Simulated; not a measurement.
Ce:
```xyz
1
Lattice="0.0000 2.2879 2.2879 2.2879 0.0000 2.2879 2.2879 2.2879 0.0000" Properties=species:S:1:pos:R:3 pbc="T T T"
Ce     0.0000     0.0000     0.0000
```

Relaxed with PBEsol in a plane-wave PAW code. Indices refer to the conventional cell of Fm-3m, a = b = c = 4.5758 Å, α = β = γ = 90.00°.

### Question
Simulate the powder diffraction pattern (Cu Kα, λ = 1.54184 Å; lines above 1 %) up to 2θ = 90°.

### Answer
Simulated powder pattern, Cu Kα, λ = 1.54184 Å (kinematic, ideal powder, no thermal factors, no anomalous dispersion; the 30 strongest lines at most, above 1 %, up to 2θ = 90°):

| 2θ (°) | d (Å) | I/Imax (%) | hkl |
|---|---|---|---|
| 33.93 | 2.642 | 100 | (111) |
| 39.38 | 2.288 | 50 | (200) |
| 56.92 | 1.618 | 33 | (220) |
| 67.94 | 1.380 | 39 | (311) |
| 71.41 | 1.321 | 11 | (222) |
| 84.74 | 1.144 | 5.6 | (400) |

Symmetry was held in the PBEsol relaxation. The workflow began spin-polarised and lost its moments. Without moments this is the collapsed, α-like state of fcc Ce. Its volume lies over 15 % below that of γ-Ce, the fcc phase at room temperature, whose lines therefore lie at lower angles. The 4f shell is in the valence. No Hubbard U is applied. Scalar-relativistic: spin–orbit coupling is off unless named, which matters more the heavier the elements.

Potentials: the earlier of the program's two PAW sets. The files were generated under PBE; for other functionals the program regenerates the frozen cores, and for LDA and PBEsol the local potential too.
